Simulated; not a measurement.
Deforming LaTl

```yaml
crystal:
  lattice:
    - [3.97238, 0.00000, 0.00000]
    - [0.00000, 3.97238, 0.00000]
    - [0.00000, 0.00000, 3.97238]
  atoms:
    - { symbol: La, position: [0.00000, 0.00000, 0.00000] }
    - { symbol: Tl, position: [0.50000, 0.50000, 0.50000] }
```

Atom numbers follow the list: La1, Tl2.

Structure from Materials Project entry mp-11488 (possibly hypothetical), not relaxed further.

Spin–orbit coupling is left out, though it moves levels of the heavy atoms by tenths of an eV or more.

Level of theory: DFT, LDA, all-electron PAW with datasets made for the crystal, scalar-relativistic.

Numerical set-up: a Γ-centred 9×9×9 k mesh, Fermi–Dirac smearing of 0.08 eV, cutoff 260 eV (chosen by the program for this cell), no spin polarisation.

The unchanged cell is at -3.60 GPa.

In a metal, stresses and small energies carry noise from the k mesh.

x, y and z are the Cartesian axes of the cell as listed; fractional coordinates follow a strain, and an engineering shear is twice the off-diagonal strain component.

Task: With this change (z strained by +2 % at fixed volume), what becomes of the energy and stress?

Result: Energy change under 1 meV/atom; stress change (xx, yy, zz, yz, xz, xy) 0.09, 0.09, -0.20, 0.00, 0.00, 0.00 GPa, compression positive.

Task: With this change (equal xy, yz and zx engineering shear strains of +1.5 %), what becomes of the energy and stress?

Result: Energy change +1 meV/atom; stress change (xx, yy, zz, yz, xz, xy) 0.03, 0.03, 0.03, -0.30, -0.30, -0.30 GPa, compression positive.

Task: With this change (atom 2 (Tl) moved by (0.0000, 0.0000, 0.2000) Å), what becomes of the energy and stress and forces?

Result: Energy change +14 meV/atom; stress change (xx, yy, zz, yz, xz, xy) 0.39, 0.39, 0.33, 0.00, 0.00, 0.00 GPa, compression positive; change of the force on Tl2 (0.000, 0.000, -0.291) eV/Å.

Task: What force constant does this one finite step give for Tl2 along its displacement (all its periodic images move with it)?

Result: k = −ΔF·u/|u|² = 1.46 eV/Å², so the force pulls the atom back.

Run times: 4 timed runs behind this (inputs of 2 atoms) needed 14 to 23 s of wall time each, on one thread (processor not recorded). The program was a development build.
